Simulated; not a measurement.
Problem. Write an input for a single-point calculation of CmPb with PBE+U (U_eff = 4 eV on Cm 5f) (scalar-relativistic), a cutoff of 420 eV (density cutoff 4 times that), a Γ-centred 8×8×10 mesh and Gaussian smearing of 0.05 eV, with collinear spin, starting moments 7.75, 7.75, 0.00, 0.00 μB on the atoms in order. Forces, stress and eigenvalues are wanted, and also Löwdin populations, the open shells' occupation matrices. No search for lower electronic states. The structure:
```
CELL_PARAMETERS angstrom
-2.3222089974 2.3340657325 5.5961260544
2.3340657325 -2.3222089974 5.5961260544
2.3211716034 2.3211716034 -5.5915018013
ATOMIC_POSITIONS crystal
Cm 0.0000604047 0.9999395953 0.0000000000
Cm 0.7499395953 0.2500604047 0.5000000000
Pb 0.5002898633 0.4997101367 0.0000000000
Pb 0.2497101367 0.7502898633 0.5000000000
```

Solution. 
```yaml
crystal:
  lattice:
    - [-2.3222089974, 2.3340657325, 5.5961260544]
    - [2.3340657325, -2.3222089974, 5.5961260544]
    - [2.3211716034, 2.3211716034, -5.5915018013]
  atoms:
    - { symbol: Cm, position: [6.04047e-05, -6.04047e-05, 0.0], spin: 7.75 }
    - { symbol: Cm, position: [0.7499395953, 0.2500604047, 0.5], spin: 7.75 }
    - { symbol: Pb, position: [0.5002898633, 0.4997101367, 0.0] }
    - { symbol: Pb, position: [0.2497101367, 0.7502898633, 0.5] }
basis:
  ecutwfc: 420
  ecutrho_ratio: 4
kpoints:
  mp_grid: { grid: [8, 8, 10] }
hamiltonian:
  xc: pbe
  hubbard: { sites: [{ species: Cm, l: f, u_eff: 4.0 }] }
scf:
  occupations: { method: gaussian, width: 0.05 }
  lower_state_search: "off"
output:
  forces: true
  stress: true
  eigenvalues: true
  populations: true
  hubbard: { sites: [{ species: Cm, l: f }] }
magnetization:
  spin_polarized: true
```

Run as written, it has 64 valence electrons, 2355 plane waves at Γ, 4 symmetry operations and 186 irreducible k-points; it took 11 SCF iterations in all. 

This is a trial structure made by placing the elements on a prototype's sites, so it needn't be the stable form.

Cost: the PBE+U single point behind this (4 atoms in its input) took 38 s of wall time on 2 threads (processor not recorded). The program was a development build.
